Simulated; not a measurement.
SrAl2H2 in space group P-3m1 (No. 164; H on 2d, Al on 2d, Sr on 1a) at seven volumes, DFT-PBE with PAW potentials, shape and atoms relaxed at each. One row is withheld.

```csv
V (Å³/atom),P (GPa)
15.270,4.02
15.773,2.56
16.276,1.21
16.780,0.00
17.283,-1.08
17.787,-2.03
18.290,?
```

### Question
Fit the shown pressures and predict the withheld one.

### Answer
P = (3/2)B₀(x^(7/2) − x^(5/2))[1 + (3/4)(B′ − 4)(x − 1)] with x = (V₀/V)^(2/3). Least squares on the six rows gives V₀ = 16.783 Å³/atom, B₀ = 37.9 GPa, B′ = 2.58. At V = 18.290, x = 0.9443 and P = -2.91 GPa. The run itself gave -2.88 GPa.

The workflow started from an entry of the Crystallography Open Database (COD). Whether it is the stable phase at ambient conditions was not checked. The PBE relaxation kept the symmetry of its start; whether a distortion lowers the energy is not shown.

Potentials: the later of the program's two PAW sets.
